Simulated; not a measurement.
LiNbO3 in space group R3c (No. 161; Li on 6a, Nb on 6a, O on 18b) under volume change, the unnamed program at the PBEsol level (PAW), shape and atoms relaxed at each volume.

```tsv
V (Å³/atom)	E − E(relaxed) (meV/atom)	P (GPa)	gap on the k-mesh (eV)
9.575	…	…	…
9.890	15.1	8.11	3.61
10.206	3.5	3.70	3.57
10.521	0.0	-0.01	3.52
10.837	3.1	-3.07	3.47
11.153	11.6	-5.47	3.44
11.468	…	…	…
```

**Question.** What belongs in the gaps?

**Answer.** 
- 11.468, E − E(relaxed) (meV/atom): 24.2
- 11.468, P (GPa): -7.20
- 11.468, gap on the k-mesh (eV): 3.41
- 9.575, E − E(relaxed) (meV/atom): 36.0
- 9.575, P (GPa): 13.24
- 9.575, gap on the k-mesh (eV): 3.64

**Question.** What does a third-order Birch–Murnaghan fit to the pressures give for V₀, B₀ and B′?

**Answer.** V₀ = 10.52 Å³/atom, B₀ = 108 GPa, B′ = 5.6.

**Question.** How does the gap respond to pressure, taking its average slope against ln V over the whole volume range?

**Answer.** dE_g/d ln V ≈ -1.3 eV, so dE_g/dP = −(dE_g/d ln V)/B₀ ≈ 12 meV/GPa (for the gap sampled on this mesh). Close to equilibrium the response is somewhat steeper: the gap goes from 3.47 to 3.57 eV between -3.07 and 3.70 GPa.

Symmetry was held in the PBEsol relaxation. No spin polarisation was allowed. Spin–orbit coupling is left out wherever it is not named.

Potentials: the earlier of the program's two PAW sets. The files were generated under PBE; for other functionals the program regenerates the frozen cores, and for LDA and PBEsol the local potential too.
